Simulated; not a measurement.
HfO2 (rutile)

```
HfO2
1.0
    9.57782     0.00000     0.00000
    4.78891     4.78891     0.00000
    0.00000     0.00000     3.18580
Hf O
4 8
Direct
  0.00000   0.00000   0.00000
  0.50000   0.00000   0.00000
  0.00000   0.50000   0.50000
  0.50000   0.50000   0.50000
  0.69511   0.80489   0.50000
  0.19511   0.80489   0.50000
  0.30489   0.19511   0.50000
  0.80489   0.19511   0.50000
  0.00000   0.69511   0.00000
  0.50000   0.69511   0.00000
  0.00000   0.30489   0.00000
  0.50000   0.30489   0.00000
```

A phonon eigenvector at M = (0.5, 0.5, 0.0) is frozen into this cell: atom i moves by Q times the vector below, so Q is the largest atomic displacement, in Å. The cell is held. It is one choice among 2 degenerate patterns. (q is in reciprocal vectors of the primitive cell; the cell shown is doubled to hold the pattern.)

| atom | x | y | z |
|---|---|---|---|
| O5 | 0.000 | 0.000 | -1.000 |
| O6 | 0.000 | 0.000 | 1.000 |
| O7 | 0.000 | 0.000 | 1.000 |
| O8 | 0.000 | 0.000 | -1.000 |
| O9 | 0.000 | 0.000 | -0.026 |
| O10 | 0.000 | 0.000 | 0.026 |
| O11 | 0.000 | 0.000 | 0.026 |
| O12 | 0.000 | 0.000 | -0.026 |

Atoms not listed stay in place.

Method: LDA (plane waves to 420 eV, PAW, scalar-relativistic). k mesh 7×7×10 (Γ-centred), Fermi-Dirac smearing 0.05 eV. E stands for the smeared free energy. HfO2 is run without spin polarisation. HfO2 was relaxed with its symmetry unable to fall. Spin-orbit coupling is left out, though Hf is heavy. This structure of HfO2 comes from the Materials Project and wasn't matched to a measured cell, so whether it has been observed is unchecked; the measured ambient cells at hand have space group No. 14 or 225. The zero of ΔE is the undisplaced structure.

```csv
Q (Å),ΔE (meV/cell)
-0.2800,2446
-0.2333,1668
-0.1867,1051
-0.1400,withheld
-0.0933,257
-0.0467,64
0.0000,0
0.0467,64
0.0933,257
0.1400,withheld
0.1867,1051
0.2333,1668
0.2800,2446
```

Question: Fit an even polynomial form (powers 2, 4) to the given rows and predict ΔE at Q = -0.1400.

Answer: Least squares on the 11 given rows: ΔE = (29340)·Q² + (23770)·Q⁴, in meV/cell with Q in Å; root-mean-square residual 0.4 meV/cell. At -0.1400 the fit gives 584 meV/cell; the calculation gives 584 meV/cell, the same to the digits shown. The quadratic term alone would give 575 meV/cell.

(A displaced cell: forces are minus the slopes of the energy, force constants its curvatures, and phonons follow from these.)
